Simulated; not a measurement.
Problem. Be (bcc (W type), Im-3m) is relaxed with r²SCAN in a plane-wave PAW code. What lattice parameters of the conventional cell result?

Solution. a = 2.500 Å.

The first step of the workflow began from a Materials Project structure, measured or hypothetical; the Crystallography Open Database copy checked does not list it. It is not the phase usual at ambient conditions (space group No. 194). Symmetry was held in the r²SCAN relaxation; whether a distortion lowers the energy is not shown.

Potentials: the later of the program's two PAW sets.
